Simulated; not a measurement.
A run. Input:

Input:
```yaml
crystal:
  lattice:
    - [3.6500001196, 0.0, 0.0]
    - [-1.8250000598, 3.1609928274, 0.0]
    - [0.0, 0.0, 5.73415]
  atoms:
    - { symbol: Y, position: [0.3333333333, 0.6666666667, 0.75] }
    - { symbol: Y, position: [0.6666666667, 0.3333333333, 0.25] }
kpoints:
  mp_grid: { grid: [10, 10, 6] }
basis: { xc_grid: 2 }
hamiltonian:
  xc: pbesol
  pseudopotentials: { kind: paw }
scf:
  occupations: { method: gaussian, width: 0.1 }
relax:
  f_tol: 0.02
  max_steps: 150
  cell: {}
output: { eigenvalues: true }
```

Output (shortened):

```
Pseudopotential: Y, paw, valence charge 11
Functional definition: PBEsol
Crystal: 2 atoms, lattice volume = 66.158 Å³
Basis set: ecut = 420 eV, 1291 PW (Γ), exchange–correlation on 50×50×80 points (8 copies of the dense FFT grid, shifted against one another)
Bands: 15, of which v1, the nominal top of the filled ones, is band 11 counted from 1 (10 counted from 0)
Symmetry: 24 space group operations
Space group: P63/mmc (ITA 194), of the structure as read, at distance tolerance 4.0e-5 Å
k-points: 56 of 600
SCF iter   1: F=—  HF=-7590.130415 eV  |F-HF|=—  |Δ(HF+E_count)|=         —  Δρ=2.23e-3  dr2=2.25e-3  ethr=1.77e-3  ⟨swp⟩=4.4  Hψ=3658  notcnv=0
preconditioner: auto → Kerker (q_TF=auto, 2.271 Å⁻¹)
SCF iter   2: F=—  HF=-7590.130148 eV  |F-HF|=—  |Δ(HF+E_count)|=   2.67e-4  Δρ=1.21e-3  dr2=6.56e-4  ethr=1.02e-5  ⟨swp⟩=2.1  Hψ=1797  notcnv=0
SCF iter   3: F=—  HF=-7590.130137 eV  |F-HF|=—  |Δ(HF+E_count)|=   1.06e-5  Δρ=2.20e-4  dr2=4.71e-5  ethr=2.98e-6  ⟨swp⟩=1.8  Hψ=941  notcnv=0
SCF iter   4: F=—  HF=-7590.130118 eV  |F-HF|=—  |Δ(HF+E_count)|=   1.95e-5  Δρ=7.16e-5  dr2=3.53e-6  ethr=2.14e-7  ⟨swp⟩=2.6  Hψ=1290  notcnv=0
iter 5 did not close the SCF: its close was put off for the readings that it lacked (scf_convergence_deferred on its scf_iter line)
SCF iter   5: F=-7590.130117 eV  HF=-7590.130117 eV  |F-HF|=3.39e-8  |Δ(HF+E_count)|=   9.96e-7  Δρ=1.25e-5  dr2=8.10e-8  ethr=1.60e-8  ⟨swp⟩=2.0  Hψ=1418  notcnv=0
SCF iter   6: F=-7590.130117 eV  HF=-7590.130117 eV  |F-HF|=1.52e-9  |Δ(HF+E_count)|=   1.35e-8  Δρ=2.72e-6  dr2=3.55e-9  ethr=3.68e-10  ⟨swp⟩=2.4  Hψ=3210  notcnv=0
SCF 1 converged in 6 iterations: F = -7590.130117 eV  dr2 = 3.55e-9
relax step   1: F+E_penalty+E_count = -7590.13011684 eV  Δ(F+E_penalty+E_count) = +0.000e0 eV  max|allowed force component| = 2.313e-17 eV/Å  Δτ_max = 0.0000 Å  P = -2.202 GPa  Ω = 66.158 Å³  (6 SCF iters, dr2 threshold 1.00e-7 eV, accepted)
Crystal: 2 atoms, lattice volume = 62.504 Å³
Basis set: ecut = 420 eV, 1207 PW (Γ), exchange–correlation on 50×50×80 points (8 copies of the dense FFT grid, shifted against one another)
iter 1 solved again at ethr=1.39e-6 eV; its pass at ethr=3.10e-3 eV (dr2=3.06e-4 eV) is discarded
SCF iter   1: F=—  HF=-7590.157659 eV  |F-HF|=—  |Δ(HF+E_count)|=         —  Δρ=8.30e-4  dr2=2.59e-4  ethr=1.39e-6  ⟨swp⟩=2.0  Hψ=6190  notcnv=0
preconditioner: auto → Kerker (q_TF=auto, 2.293 Å⁻¹)
SCF iter   2: F=—  HF=-7590.157663 eV  |F-HF|=—  |Δ(HF+E_count)|=   4.47e-6  Δρ=4.61e-4  dr2=8.51e-5  ethr=1.18e-6  ⟨swp⟩=1.0  Hψ=840  notcnv=0
SCF iter   3: F=—  HF=-7590.157674 eV  |F-HF|=—  |Δ(HF+E_count)|=   1.10e-5  Δρ=5.45e-5  dr2=1.96e-6  ethr=3.87e-7  ⟨swp⟩=2.8  Hψ=1439  notcnv=0
SCF iter   4: F=-7590.157674 eV  HF=-7590.157674 eV  |F-HF|=6.66e-9  |Δ(HF+E_count)|=   7.06e-8  Δρ=1.09e-5  dr2=7.07e-8  ethr=9.09e-10  ⟨swp⟩=5.1  Hψ=3859  notcnv=0
SCF 2 converged in 4 iterations: F = -7590.157674 eV  dr2 = 7.07e-8
relax step   2: F+E_penalty+E_count = -7590.15767414 eV  Δ(F+E_penalty+E_count) = -2.756e-2 eV  max|allowed force component| = 4.395e-17 eV/Å  Δτ_max = 0.0000 Å  P = +0.071 GPa  Ω = 62.504 Å³  energy of the carried Pulay correction = +6.933e-5 eV  (4 SCF …
Crystal: 2 atoms, lattice volume = 62.590 Å³
iter 1 solved again at ethr=8.87e-8 eV; its pass at ethr=3.10e-3 eV (dr2=1.95e-5 eV) is discarded
SCF iter   1: F=—  HF=-7590.157854 eV  |F-HF|=—  |Δ(HF+E_count)|=         —  Δρ=8.64e-5  dr2=3.34e-6  ethr=8.87e-8  ⟨swp⟩=3.2  Hψ=5941  notcnv=0
preconditioner: auto → Kerker (q_TF=auto, 2.292 Å⁻¹)
SCF iter   2: F=—  HF=-7590.157855 eV  |F-HF|=—  |Δ(HF+E_count)|=   1.03e-6  Δρ=5.26e-5  dr2=1.31e-6  ethr=1.52e-8  ⟨swp⟩=1.0  Hψ=840  notcnv=0
SCF iter   3: F=-7590.157855 eV  HF=-7590.157855 eV  |F-HF|=1.80e-10  |Δ(HF+E_count)|=   5.64e-8  Δρ=4.45e-6  dr2=8.50e-9  ethr=3.08e-10  ⟨swp⟩=3.0  Hψ=3350  notcnv=0
SCF 3 converged in 3 iterations: F = -7590.157855 eV  dr2 = 8.50e-9
relax step   3: F+E_penalty+E_count = -7590.15785489 eV  Δ(F+E_penalty+E_count) = -1.807e-4 eV  max|allowed force component| = 7.633e-17 eV/Å  Δτ_max = 0.0000 Å  P = +0.012 GPa  Ω = 62.590 Å³  energy of the carried Pulay correction = +6.762e-5 eV  (3 SCF …
Crystal: 2 atoms, lattice volume = 62.590 Å³
iter 1 solved again at ethr=1.38e-7 eV; its pass at ethr=3.10e-3 eV (dr2=3.03e-5 eV) is discarded
SCF iter   1: F=—  HF=-7590.157777 eV  |F-HF|=—  |Δ(HF+E_count)|=         —  Δρ=1.27e-5  dr2=1.49e-8  ethr=1.38e-7  ⟨swp⟩=3.0  Hψ=6306  notcnv=0
preconditioner: auto → Kerker (q_TF=auto, 2.292 Å⁻¹)
SCF iter   2: F=—  HF=-7590.157778 eV  |F-HF|=—  |Δ(HF+E_count)|=   6.52e-7  Δρ=6.71e-6  dr2=5.33e-9  ethr=6.79e-11  ⟨swp⟩=2.0  Hψ=1442  notcnv=0
SCF iter   3: F=—  HF=-7590.157778 eV  |F-HF|=—  |Δ(HF+E_count)|=   2.70e-9  Δρ=5.85e-7  dr2=1.64e-10  ethr=2.42e-11  ⟨swp⟩=1.3  Hψ=901  notcnv=0
SCF iter   4: F=-7590.157778 eV  HF=-7590.157778 eV  |F-HF|=9.09e-13  |Δ(HF+E_count)|=  2.73e-11  Δρ=1.44e-7  dr2=1.31e-11  ethr=1.00e-12  ⟨swp⟩=5.6  Hψ=3618  notcnv=0
SCF 4 converged in 4 iterations: F = -7590.157778 eV  dr2 = 1.31e-11
relax step   4: F+E_penalty+E_count = -7590.15777789 eV  Δ(F+E_penalty+E_count) = +7.700e-5 eV  max|allowed force component| = 5.320e-17 eV/Å  Δτ_max = 0.0000 Å  P = +0.012 GPa  Ω = 62.590 Å³  stress off target by 3.76e-2 GPa  SCF on the basis re-selected at …
basis re-selected at this cell: Δ(F+E_penalty+E_count) = +7.700e-5 eV, ΔP = +0.001 GPa vs the last step
the relaxation is at rest under the 24 symmetry operations that the run kept from its start: a minimum is not shown …
SCF converged after 4 iterations
Stability not checked: this state was not tested for a lower state beside it, because too few of the mixer's solves of this state at the end of the SCF gave a …
Free energy (F): -7590.157778 eV
Harris-Foulkes:  -7590.157778 eV  (|F-HF|=9.09e-13)
Internal energy: -7590.143715 eV  (E = F + TS)
E sigma→0 (E₀):  -7590.150746 eV
Entropy (-TS):   -0.014063 eV (-7.031 meV/atom)
Fermi energy:    9.771556 eV
--- Per-component energies (eV) ---
  E_band       = -231.260011
  E_kinetic    = 610.174612
  E_local      = -1196.346784  (includes V_loc(G=0)·N_el)
  E_nonlocal   = 103.748486
  E_hartree    = 378.239802
  E_xc         = -343.066116
  E_vxc        = -395.860661  (∫ρ·V_xc dr)
  E_paw        = -5546.986308  (= ΣΔE_a)
  E_vpaw       = -109.455243  (= ΣTr[D̂ρ^β])
  E_aug_tail   = 0.000005  (compensation charges beyond the density's cutoff)
  E_ewald      = -1596.204957
  E_core_change = 0.297546  (= ΣΔE_core)
  E_smearing   = -0.014063  (= −TS)
  E_closure    =  0.000000  (closes the sum)
  Σ components = -7590.157778   (vs F -7590.157778, Δ=0.00e0)
  [band-id]    e_kinetic+e_local+e_nonlocal+2·e_hartree+e_vxc+e_vpaw+e_augmentation_tail = -231.259981   (vs E_band -231.260011, Δ=2.98e-5)
--- Forces (eV/Å), atoms counted from 1 ---
  atom   1  Y      0.00000000     0.00000000     0.00000000
  atom   2  Y      0.00000000     0.00000000     0.00000000
  max |Σ_I F_I| component: 1.85e-17 eV/Å
--- Stress (GPa, compression-positive) ---
        0.037139       0.000000       0.000000
        0.000000       0.037139       0.000000
        0.000000       0.000000      -0.037591
  P = ⅓ Tr σ = 0.0122 GPa (0.122 kbar)
--- Band table (eV; the first three rows and the last of 56) ---
  k-point 0: bands = ["-32.6768", "-32.5796", "-13.0641", "-12.5002", "-12.5002", "-12.3872", "-12.3872", "-12.3353", "5.0399", "7.8558", "10.9178", "11.5256", "11.5256", "11.9770", "12.1989"]
  k-point 1: bands = ["-32.6704", "-32.5862", "-13.0183", "-12.4927", "-12.4927", "-12.3948", "-12.3948", "-12.3874", "5.2347", "7.7499", "10.7171", "11.4139", "11.4139", "11.7861", "12.0253"]
  k-point 2: bands = ["-32.6528", "-32.6042", "-12.8910", "-12.5272", "-12.4722", "-12.4722", "-12.4157", "-12.4157", "5.7813", "7.3135", "10.5443", "11.3092", "11.3258", "11.3258", "11.6875"]
  k-point 55: bands = ["-32.5822", "-32.5822", "-12.9223", "-12.9223", "-12.7204", "-12.7204", "-12.4571", "-12.4571", "9.0126", "9.0126", "9.6995", "9.6995", "10.2443", "10.2443", "12.5737"]
--- Relaxed structure (3 steps of the walk, 3 accepted, 1 SCFs on fresh bases) ---
  F+E_penalty+E_count = -7590.15777789 eV   max|allowed force component| = 5.320e-17 eV/Å   (the final SCF, on the basis selected at the relaxed cell)
  cell:  # Å, volume = 62.5895 Å³
    - [3.602098451705741, 0.0, 0.0]
    - [-1.8010492258528705, 3.119508766109766, 0.0]
    - [0.0, 0.0, 5.570060965134325]
  atoms:
    - { symbol: Y, position: [0.3333333333333333, 0.6666666666666666, 0.7500000000000001] }
    - { symbol: Y, position: [0.6666666666666665, 0.3333333333333333, 0.25] }
```

Cost: around 17 core-seconds (rough) on shared cores.

Space group P6_3/mmc (hcp (Mg type)). The cell was relaxed with PBEsol under the symmetry of its start. The run is not spin-polarised. Spin–orbit coupling is left out wherever it is not named.

Potentials: the later of the program's two PAW sets.

The program is a plane-wave DFT code.
